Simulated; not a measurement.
## Does relaxation matter for the field gradients of SiC with Sb replacing Si?

Start: a supercell of SiC (zinc blende type, F-43m) built from a structure deposited in the COD, with all atoms left at the host's positions.

Space group F-43m (No. 216); a = 13.0740 Å.

```csv
site,Wyckoff,site symmetry,x,y,z
Sb,4a,-43m,0.0000,0.0000,0.0000
Si2,48h,..m,0.1667,0.0000,0.1667
Si5,16e,.3m,0.3333,0.8333,0.1667
Si9,16e,.3m,0.6667,0.6667,0.3333
Si15,24f,2.mm,0.5000,0.6667,0.5000
C28,16e,.3m,0.0833,0.9167,0.0833
C29,24g,2.mm,0.2500,0.9167,0.2500
C33,48h,..m,0.5833,0.7500,0.4167
C41,16e,.3m,0.4167,0.5833,0.4167
C54,4c,-43m,0.7500,0.2500,0.7500
```

One atom of each set is listed; the run and its k-mesh use a cell of 54 atoms with edges of 9.24, 9.24, 9.24 Å.

All values are calculated (DFT, PBE, plane waves and PAW, scalar-relativistic, 420 eV cutoff, Γ-centred 3×3×3 k-points, Fermi–Dirac smearing 0.01 eV, cell charge +1), not measured.

The largest force at the start is 5.3 eV/Å. Relaxing the ions at fixed cell moves them by 0.165 Å at most (atom 28, C) and 0.050 Å rms.

```json
{"site": "Sb", "moved (Å)": "0.000", "first shell before": "4 C at 1.89 Å", "first shell after": "4 C at 2.05 Å", "V_zz before (10²¹ V/m²)": "0.00", "η before": "–"}
{"site": "Si2", "moved (Å)": "0.045", "first shell before": "4 C at 1.89 Å", "first shell after": "4 C at 1.86–1.88 Å", "V_zz before (10²¹ V/m²)": "0.84", "η before": "0.08"}
{"site": "Si5", "moved (Å)": "0.004", "first shell before": "4 C at 1.89 Å", "first shell after": "4 C at 1.88 Å", "V_zz before (10²¹ V/m²)": "-0.13", "η before": "0.00"}
{"site": "Si9", "moved (Å)": "0.002", "first shell before": "4 C at 1.89 Å", "first shell after": "4 C at 1.88–1.89 Å", "V_zz before (10²¹ V/m²)": "-0.18", "η before": "0.00"}
{"site": "Si15", "moved (Å)": "0.004", "first shell before": "4 C at 1.89 Å", "first shell after": "4 C at 1.88–1.89 Å", "V_zz before (10²¹ V/m²)": "0.17", "η before": "0.85"}
{"site": "C28", "moved (Å)": "0.165", "first shell before": "1 Sb at 1.89 Å, 3 Si at 1.89 Å", "first shell after": "3 Si at 1.88 Å, 1 Sb at 2.05 Å", "V_zz before (10²¹ V/m²)": "0.91", "η before": "0.00"}
{"site": "C29", "moved (Å)": "0.007", "first shell before": "4 Si at 1.89 Å", "first shell after": "4 Si at 1.86–1.88 Å", "V_zz before (10²¹ V/m²)": "0.21", "η before": "0.37"}
{"site": "C33", "moved (Å)": "0.002", "first shell before": "4 Si at 1.89 Å", "first shell after": "4 Si at 1.88–1.89 Å", "V_zz before (10²¹ V/m²)": "0.16", "η before": "0.92"}
{"site": "C41", "moved (Å)": "0.000", "first shell before": "4 Si at 1.89 Å", "first shell after": "4 Si at 1.88 Å", "V_zz before (10²¹ V/m²)": "-0.029", "η before": "0.00"}
```

(1) What are V_zz and η after the relaxation?

Answers

(1) 

```tsv
site	V_zz after	η after	change of V_zz
Sb	0.00	–	0.00
Si2	-0.99	0.82	–
Si5	-0.21	0.00	-0.08
Si9	-0.20	0.00	-0.02
Si15	-0.18	0.98	–
C28	2.01	0.00	+1.10
C29	-0.37	0.29	-0.58
C33	-0.097	0.23	–
C41	<0.005	–	+0.03
```

The largest change of V_zz along a kept axis is on C28, from 0.91 to 2.01. In per cent, |V_zz| changes by +122 on C (all sites that start above 0.5, bar those whose gradient vanishes or changes sign or whose main axis turns by over 40°). On C29 V_xx and V_yy change places (or their axes turn by over 50°), so the two values of η hide a larger change. V_zz changes sign on C29 (same axis). On Si2, Si15, C33 the largest principal value lies along another axis in the second run, so the two V_zz can't be compared directly. Other sites without a gradient aren't listed.

The defect repeats with the cell of 54 atoms, so it feels its images: sites between two images don't show the values beside a lone defect, and zeros or small values of η there can come from the images' arrangement. A uniform background compensates the cell's charge. Without spin–orbit coupling (the program notes it for Sb) the gradients can shift by some per cent, and by up to a factor of two, as the program warns.
Before: The cell keeps the host's lattice, where the PBE pressure is 10 GPa (in a charged cell this depends on the convention for the mean potential). The neighbours have not yet relaxed around the defect (largest force 5.3 eV/Å), so the values at and beside it are those of a strained start, not of the defect in a real crystal.
After: The relaxation keeps the site symmetry -43m of the start, so the impurity can't leave its site; a start off the site could end lower. The cell keeps the host's lattice, where the PBE pressure is 8 GPa (in a charged cell this depends on the convention for the mean potential).

Timing: of two timed runs behind this (inputs of 54 atoms), the shorter took 39 s of wall time and the longer 2.1 min, on one thread of Intel Xeon 6975P-C (Granite Rapids). Launch command: `dft run input.yaml --threads 1 --pin off --max-ram 3072MiB --backend cpu --events-out ev --progress --plain --runs-dir out`. The machines were shared, and the program was a development build.
